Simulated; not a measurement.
Relaxed-ion elastic tensor of OsC in space group P-6m2 (No. 187; Os on 1a, C on 1f) in GPa (Voigt order), DFT-PBEsol with PAW potentials; density 16.84 g/cm³, 9.97 Å³ per atom.

```tsv
	1	2	3	4	5	6
1	473	408	275	0.0	0.0	0.0
2	408	473	275	0.0	0.0	0.0
3	275	275	909	0.0	0.0	0.0
4	0.0	0.0	0.0	99.4	0.0	0.0
5	0.0	0.0	0.0	0.0	99.4	0.0
6	0.0	0.0	0.0	0.0	0.0	32.6
```

**Question.** Is the crystal mechanically stable?

**Answer.** Yes: the smallest eigenvalue of C is 32.6 GPa.

**Question.** Work out the Voigt, Reuss and Hill averages.

**Answer.** K_V = 419, K_R = 406, K_H = 413; G_V = 106, G_R = 58.5, G_H = 82.3 GPa.

**Question.** Give Young's modulus, Poisson's ratio, Pugh's ratio and the universal anisotropy index.

**Answer.** E = 9KG/(3K + G) = 231 GPa; ν = 0.41; K/G = 5.01 (ductile by the Pugh limit of 1.75); A_U = 5G_V/G_R + K_V/K_R − 6 = 4.09.

**Question.** Estimate the sound speeds and the Debye temperature.

**Answer.** v_l = √((K + 4G/3)/ρ) = 5570 m/s, v_t = √(G/ρ) = 2210 m/s, mean 2500 m/s; Θ = (h/k)(3n/4πV)^(1/3) v_m = 346 K.

**Question.** Solve the Christoffel equation for the three sound speeds along x, y, z.

**Answer.** Eigenvalues of C_ijkl n_j n_l equal ρv². In km/s, slowest first: x 1.39, 2.43, 5.30; y 1.39, 2.43, 5.30; z 2.43, 2.43, 7.35.

**Question.** How much does each axis shrink under pressure?

**Answer.** Linear compressibilities β_i = Σ_j S_ij (j = 1 to 3): x 0.98, y 0.98, z 0.51 per TPa.

The cell is a constructed one: a structure type filled with these elements; neither database checked (COD, Materials Project) lists it. Its standing as an ambient phase is unchecked. The PBEsol relaxation kept the symmetry of its start; its stability against distortions is not shown here. No spin polarisation was allowed. As this level gives no gap, shear constants depend on the k-mesh and smearing (Fermi–Dirac, 0.1 eV here). On the denser mesh and wider smearing of the elastic run this cell carries a stress of 0.9 GPa. Spin–orbit coupling is left out wherever it is not named.

Potentials: the earlier of the program's two PAW sets. The files were generated under PBE; for other functionals the program regenerates the frozen cores, and for LDA and PBEsol the local potential too.
